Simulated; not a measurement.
Ca₃BiN (anti-perovskite, Pm-3m) under volume change, DFT-LDA with PAW potentials, scaled uniformly.

```tsv
V (Å³/atom)	E − E(relaxed) (meV/atom)	P (GPa)	gap on the k-mesh (eV)
19.871	42.5	7.51	0.06
20.526	17.9	4.61	0.13
21.182	4.2	2.13	0.18
21.837	0.0	0.01	0.24
22.492	3.8	-1.81	0.28
23.147	14.4	-3.36	0.33
23.802	31.0	-4.70	0.37
```

What does a third-order Birch–Murnaghan fit give for V₀, B₀ and B′?

V₀ = 21.84 Å³/atom, B₀ = 65.3 GPa, B′ = 4.2.

The workflow started from a Materials Project entry (that database holds measured and hypothetical structures alike); the Crystallography Open Database files this formula in space group No. 221, but the cells were not matched. Its standing as an ambient phase is unchecked. The LDA relaxation kept the symmetry of its start; of distortions, only those at the zone centre were tested. Spin–orbit coupling is left out wherever it is not named.

Potentials: the later of the program's two PAW sets.
